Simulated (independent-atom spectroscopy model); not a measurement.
## Photoelectron survey of Te₂Os

Material: Te₂Os, density 11.451 g/cm³ (from a cell in the Crystallography Open Database). Peak areas are calculated for a homogeneous solid (computed cross sections, dipole angular factors, TPP-2M paths, tabulated binding energies of the elements, no chemical shifts). The TPP-2M gap parameter is set to 0, which shortens the paths if the solid is an insulator. At this photon energy non-dipole terms are ignored and TPP-2M is extrapolated. Listed are full shells bound by more than 14 eV, with kinetic energy above 150 eV and area above 1 % of the strongest (a doublet is listed only if both partners pass the cuts on binding and kinetic energy, and then whole if its stronger partner passes 1 %); Auger lines and the 2s levels of N, O and F are left out, and shallow levels are bands in real solids.

Conditions: photon energy 5414.7 eV, 60° between source and analyser.

```
binding energy (eV)  assignment  relative intensity
               40.4    Te 4d5/2                 3.1
               41.9    Te 4d3/2                 2.2
               44.5    Os 5p3/2                 3.1
               50.7    Os 4f7/2                 2.3
               53.4    Os 4f5/2                 1.9
               58.0    Os 5p1/2                 1.8
               84.0       Os 5s                 1.8
              103.3       Te 4p                14.4
              169.4       Te 4s                 6.2
              278.5    Os 4d5/2                16.7
              293.1    Os 4d3/2                12.4
              470.7    Os 4p3/2                18.7
              549.1    Os 4p1/2                 9.9
              573.0    Te 3d5/2                19.4
              583.4    Te 3d3/2                13.9
              658.2       Os 4s                 8.2
              820.8    Te 3p3/2                44.4
              870.8    Te 3p1/2                24.3
             1006.0       Te 3s                24.7
             1960.0    Os 3d5/2                67.7
             2031.0    Os 3d3/2                49.3
             2457.0    Os 3p3/2                53.1
             2792.0    Os 3p1/2                24.5
             3049.0       Os 3s                16.3
             4341.0    Te 2p3/2               100.0
             4612.0    Te 2p1/2                44.9
             4939.0       Te 2s                20.0
```

**Question.** How do the shares of the listed intensity compare with the atomic fractions?

**Answer.** Te: 52.5 % of the intensity, 66.7 % of the atoms; Os: 47.5 % of the intensity, 33.3 % of the atoms. Subshell cross sections and mean free paths differ from peak to peak.
